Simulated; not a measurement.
PbI$_{2}$:
```xyz
15
Lattice="4.4673 0.0000 0.0000 -2.2336 3.8688 0.0000 0.0000 0.0000 34.0005" Properties=species:S:1:pos:R:3 pbc="T T T"
Pb     0.0000     0.0000    29.0025
Pb     0.0000     2.5792    15.3962
Pb     0.0000     2.5792    22.1851
Pb     0.0000     2.5792     8.6080
Pb     0.0000     2.5792     1.8189
I      2.2336     1.2896     3.6840
I      2.2336     1.2896    24.0484
I      0.0000     0.0000     6.7442
I      0.0000     2.5792    27.1385
I      2.2336     1.2896    17.2603
I      0.0000     0.0000    33.9560
I      2.2336     1.2896    10.4720
I      2.2336     1.2896    30.8667
I      0.0000     0.0000    13.5323
I      0.0000     0.0000    20.3208
```

Relaxed with LDA.

Question: Which orbitals make up the states near the band edges in plane-wave PAW LDA?

Answer: Top 1 eV of the valence band: I 5p 88 %, Pb 6s 9 %. Bottom 1 eV of the conduction band: Pb 6p 71 %, I 5p 18 %, I 5s 6 %, outside the projected shells 5 %. Projections are on Löwdin-orthogonalised atomic valence shells; empty p or d shells of many metals are not among them.

Question: Tabulate the density of states.

Answer: States/eV per cell of 15 atoms, in 0.25 eV bins, energy from the valence-band maximum.

| E (eV) | total | I 5p | Pb 6p | Pb 6s |
|---|---|---|---|---|
| -7.85 | 16.11 | 2.52 | 0.00 | 13.12 |
| -7.60 | 13.35 | 2.00 | 0.01 | 10.31 |
| -7.35 | 8.89 | 1.39 | 0.01 | 6.30 |
| -7.10 | 1.66 | 0.23 | 0.00 | 1.13 |
| -6.85 | 0.00 | 0.00 | 0.00 | 0.00 |
| -6.60 | 0.00 | 0.00 | 0.00 | 0.00 |
| -6.35 | 0.00 | 0.00 | 0.00 | 0.00 |
| -6.10 | 0.00 | 0.00 | 0.00 | 0.00 |
| -5.85 | 0.00 | 0.00 | 0.00 | 0.00 |
| -5.60 | 0.00 | 0.00 | 0.00 | 0.00 |
| -5.35 | 0.00 | 0.00 | 0.00 | 0.00 |
| -5.10 | 0.00 | 0.00 | 0.00 | 0.00 |
| -4.85 | 0.00 | 0.00 | 0.00 | 0.00 |
| -4.60 | 0.00 | 0.00 | 0.00 | 0.00 |
| -4.35 | 0.00 | 0.00 | 0.00 | 0.00 |
| -4.10 | 0.00 | 0.00 | 0.00 | 0.00 |
| -3.85 | 1.71 | 1.15 | 0.53 | 0.00 |
| -3.60 | 8.98 | 6.17 | 2.65 | 0.01 |
| -3.35 | 12.37 | 8.67 | 3.45 | 0.03 |
| -3.10 | 11.21 | 8.22 | 2.72 | 0.07 |
| -2.85 | 16.80 | 12.81 | 3.58 | 0.12 |
| -2.60 | 18.51 | 14.35 | 3.68 | 0.15 |
| -2.35 | 19.74 | 15.59 | 3.69 | 0.14 |
| -2.10 | 16.32 | 13.19 | 2.75 | 0.11 |
| -1.85 | 17.47 | 15.10 | 1.89 | 0.20 |
| -1.60 | 20.07 | 17.83 | 1.72 | 0.22 |
| -1.35 | 21.43 | 19.74 | 1.10 | 0.29 |
| -1.10 | 26.16 | 24.79 | 0.68 | 0.34 |
| -0.85 | 16.35 | 15.15 | 0.25 | 0.73 |
| -0.60 | 18.15 | 15.48 | 0.29 | 2.16 |
| -0.35 | 13.62 | 11.47 | 0.20 | 1.82 |
| -0.10 | 1.11 | 0.91 | 0.02 | 0.16 |
| 0.15 | 0.00 | 0.00 | 0.00 | 0.00 |
| 0.40 | 0.00 | 0.00 | 0.00 | 0.00 |
| 0.65 | 0.00 | 0.00 | 0.00 | 0.00 |
| 0.90 | 0.00 | 0.00 | 0.00 | 0.00 |
| 1.15 | 0.00 | 0.00 | 0.00 | 0.00 |
| 1.40 | 0.00 | 0.00 | 0.00 | 0.00 |
| 1.65 | 0.00 | 0.00 | 0.00 | 0.00 |
| 1.90 | 0.03 | 0.00 | 0.02 | 0.00 |
| 2.15 | 0.70 | 0.06 | 0.54 | 0.00 |
| 2.40 | 3.04 | 0.39 | 2.30 | 0.00 |
| 2.65 | 9.42 | 1.68 | 6.72 | 0.01 |
| 2.90 | 16.87 | 3.60 | 11.51 | 0.01 |
| 3.15 | 17.26 | 3.82 | 11.94 | 0.01 |
| 3.40 | 23.51 | 5.58 | 15.91 | 0.01 |
| 3.65 | 20.50 | 5.43 | 13.29 | 0.01 |
| 3.90 | 16.41 | 4.83 | 9.96 | 0.00 |
| 4.15 | 8.44 | 2.69 | 4.94 | 0.00 |
| 4.40 | 3.81 | 1.30 | 2.20 | 0.00 |
| 4.65 | 0.70 | 0.01 | 0.01 | 0.00 |
| 4.90 | 2.57 | 0.05 | 0.05 | 0.00 |
| 5.15 | 4.51 | 0.08 | 0.09 | 0.00 |
| 5.40 | 7.13 | 0.10 | 0.10 | 0.00 |
| 5.65 | 9.15 | 0.09 | 0.08 | 0.00 |
| 5.90 | 9.05 | 0.07 | 0.06 | 0.00 |
| 6.15 | 6.00 | 0.04 | 0.05 | 0.00 |
| 6.40 | 6.67 | 0.04 | 0.07 | 0.00 |
| 6.65 | 8.74 | 0.04 | 0.10 | 0.00 |

Space group P3m1. The first step of the workflow began from a Materials Project structure, measured or hypothetical; the Crystallography Open Database files this formula in space group No. 156, but the cells were not matched. It is not the phase usual at ambient conditions (space group No. 164). Symmetry was held in the LDA relaxation; its stability against distortions is not shown here. A crystal of weakly bound layers computed without a dispersion correction: the cell and the soft elastic constants depend strongly on that. Spin–orbit coupling is left out wherever it is not named.

Potentials: the later of the program's two PAW sets.
